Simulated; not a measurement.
In PBE in a plane-wave PAW code, Zr$_{3}$O in the trigonal phase (R-3c; Zr on 18e, O on 6b) relaxes to a = 5.659 Å, c = 15.630 Å. Zr has 2 nearest neighbours from 2.27 Å (bent); O has 6 nearest neighbours from 2.27 Å (octahedral). Its formation energy from the elements is -1.38 eV/atom, with no fitted shifts.

Electronic character: metallic (no gap).

The workflow started from a Materials Project entry (that database holds measured and hypothetical structures alike); the Crystallography Open Database files this formula in space group No. 167, but the cells were not matched. Its standing as an ambient phase is unchecked. The cell was relaxed with PBE under the symmetry of its start; its stability against distortions is not shown here. The run is not spin-polarised. The references are the lowest solids computed at this level, not always the standard phases (solids in place of the gases). Spin–orbit coupling is left out wherever it is not named.

Potentials: the earlier of the program's two PAW sets.
